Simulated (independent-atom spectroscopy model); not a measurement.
Calculated: specular X-ray reflectivity by Parratt recursion with Névot-Croce roughness and Henke factors; no beam divergence or background; θ is the grazing angle of incidence, not 2θ. Photon energy 8047.8 eV (λ = 1.5406 Å).

Question: A film of ZrN lies on InP (density 4.81 g/cm³, roughness 0.67 nm). What thickness, density and surface roughness give this curve?

(θ (°), log₁₀ R): (0.080, -0.01), (0.110, -0.02), (0.140, -0.02), (0.170, -0.03), (0.200, -0.03), (0.230, -0.04), (0.260, -0.05), (0.290, -0.07), (0.320, -0.13), (0.350, -0.45), (0.380, -0.93), (0.410, -1.03), (0.440, -1.55), (0.470, -1.57), (0.500, -1.57), (0.530, -1.90), (0.560, -2.21), (0.590, -2.09), (0.620, -2.11), (0.650, -2.41), (0.680, -2.71), (0.710, -2.59), (0.740, -2.55), (0.770, -2.75), (0.800, -3.10), (0.830, -3.10), (0.860, -2.97), (0.890, -3.04), (0.920, -3.34), (0.950, -3.59), (0.980, -3.43), (1.010, -3.37), (1.040, -3.53), (1.070, -3.88), (1.100, -3.96), (1.130, -3.77), (1.160, -3.78), (1.190, -4.02), (1.220, -4.36), (1.250, -4.29), (1.280, -4.13), (1.310, -4.20), (1.340, -4.50), (1.370, -4.80), (1.400, -4.62), (1.430, -4.50), (1.460, -4.62), (1.490, -4.98), (1.520, -5.19), (1.550, -4.96)

Answer: The curve was made with thickness 29.9 nm, density 6.09 g/cm³ and roughness 0.76 nm. In a fit the fringe spacing fixes the thickness, the fringe contrast, and the critical angle where the film's is the higher one, the density, and the decay at high angle the roughness. Three successive clear minima on this grid, from 1.22° to 1.52°, give λ/(2Δsin θ) ≈ 29 nm without a refraction correction.
